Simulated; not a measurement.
Input:

Nb$_{3}$Sn:
```xyz
4
Lattice="0.0000 3.3165 3.3165 3.3165 0.0000 3.3165 3.3165 3.3165 0.0000" Properties=species:S:1:pos:R:3 pbc="T T T"
Sn     0.0000     0.0000     0.0000
Nb     3.3165     3.3165     3.3165
Nb     1.6582     1.6582     1.6582
Nb     4.9747     4.9747     4.9747
```

This is the PBEsol-relaxed structure.

Problem. All from PBEsol (plane waves, PAW), unless another level is named. Give the formation energy from the elements (no fitted shifts).

Solution. -2.2 kJ/mol of atoms.

Problem. Predict the density of states at the Fermi level.

Solution. 1.2 states/eV per atom (mean over ±0.08 eV).

Problem. What about the gap with spin–orbit coupling?

Solution. none (metallic).

Space group Fm-3m. A made-up cell: these elements were put on the sites of a structure type; neither database checked (COD, Materials Project) lists it. It is not the phase usual at ambient conditions (space group No. 223). The PBEsol relaxation kept the symmetry of its start. At this level the phase is mechanically unstable. The run is not spin-polarised. The references are the lowest solids computed at this level, not always the standard phases. Spin–orbit coupling is left out wherever it is not named.

Potentials: the earlier of the program's two PAW sets. The files were generated under PBE; for other functionals the program regenerates the frozen cores, and for LDA and PBEsol the local potential too.
